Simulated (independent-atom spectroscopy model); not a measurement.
Calculated for a thin film: kinematic factor at the mean atomic weight, Rutherford cross section in the laboratory frame with L'Ecuyer screening, area = atoms × cross section. Energy loss, isotope splitting and nuclear resonances are left out, resolution is ideal, and atoms about as light as the ion give no peak. Conditions: 2.3 MeV ⁴He ions, scattering angle 150°.

**Question.** Which composition gives this spectrum?

| energy (keV) | relative intensity |
| --- | --- |
| 1830 | 41.3 |
| 1884 | 100.0 |

In this model the signal per atom, relative to the largest, is 0.826 for the peak at 1830, 1.00 for the peak at 1884.

A. Zn₃As₂
B. ZnAs₂
C. ZnAs
D. Zn₂As

**Answer.** B. Assignments: 1830 Zn, 1884 As. Intensity over signal per atom gives Zn 41.3/0.826 ≈ 50, As 100.0/1.00 ≈ 100, in the ratio 1 : 2.
